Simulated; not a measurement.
An input:

Input:
```yaml
crystal:
  lattice:
    - [4.3425200467, 0.0, 0.0]
    - [-2.1712600234, 3.7607326769, 0.0]
    - [0.0, 0.0, 8.3900988483]
  atoms:
    - { symbol: B, position: [0.7702985337, 0.6025449358, 0.7752823439] }
    - { symbol: B, position: [0.3974550642, 0.1677535979, 0.1086156773] }
    - { symbol: B, position: [0.8322464021, 0.2297014663, 0.4419490106] }
    - { symbol: B, position: [0.6025449358, 0.7702985337, 0.2247176561] }
    - { symbol: B, position: [0.1677535979, 0.3974550642, 0.8913843227] }
    - { symbol: B, position: [0.2297014663, 0.8322464021, 0.5580509894] }
    - { symbol: O, position: [0.1437022477, 0.5457401657, 0.4619951518] }
    - { symbol: O, position: [0.4542598343, 0.597962082, 0.7953284852] }
    - { symbol: O, position: [0.402037918, 0.8562977523, 0.1286618185] }
    - { symbol: O, position: [0.5457401657, 0.1437022477, 0.5380048482] }
    - { symbol: O, position: [0.597962082, 0.4542598343, 0.2046715148] }
    - { symbol: O, position: [0.8562977523, 0.402037918, 0.8713381815] }
    - { symbol: O, position: [0.0, 0.8400560937, 0.6666666667] }
    - { symbol: O, position: [0.1599439063, 0.1599439063, 0.0] }
    - { symbol: O, position: [0.8400560937, 0.0, 0.3333333333] }
kpoints:
  mp_grid: { grid: [7, 7, 4] }
  band_path:
    path:
      - [[0.0, 0.0, 0.0], [0.5, 0.0, 0.0], [0.3333333333, 0.3333333333, 0.0], [0.0, 0.0, 0.0], [0.0, 0.0, 0.5], [0.5, 0.0, 0.5], [0.3333333333, 0.3333333333, 0.5], [0.0, 0.0, 0.5]]  # Γ-M-K-Γ-A-L-H-A
      - [[0.5, 0.0, 0.5], [0.5, 0.0, 0.0]]  # L-M
      - [[0.3333333333, 0.3333333333, 0.5], [0.3333333333, 0.3333333333, 0.0]]  # H-K
      - [VBM, CBM]
    npoints: 7
hamiltonian:
  xc: r2scan
  pseudopotentials: { paw: { folder: ./paw }, kind: paw }
scf:
  n_extra_bands: 30
  convergence: { dr2_threshold: 0.0000000001 }
  occupations: { method: fixed }
checkpoint: { write: static.run }
output:
  forces: true
  stress: true
  eigenvalues: true
  cutoff_correction: 700 eV
  dos:
    e_range: [-15.0, 12.0]
    de: 0.05
    nscf_kmesh: { grid: [11, 11, 5] }
    projected: { site_lists: { cell: [B, O] } }
```

Q: How many symmetry operations and irreducible k-points will the run report?

A: 6 operations, 28 of 196 k-points.

Q: With a cutoff of 500 eV, how many plane waves at Γ?

A: 3469.

It took about 7 core-minutes (a rough figure) on shared server cores.

Space group P3_121. The workflow started from a Materials Project entry (that database holds measured and hypothetical structures alike); the Crystallography Open Database files this formula in space group No. 152, but the cells were not matched. Its standing as an ambient phase is unchecked. Symmetry was held in the r²SCAN relaxation; its stability against distortions is not shown here.

Potentials: the earlier of the program's two PAW sets. The files were generated under PBE; for other functionals the program regenerates the frozen cores, and for LDA and PBEsol the local potential too.

The program is a plane-wave DFT code.
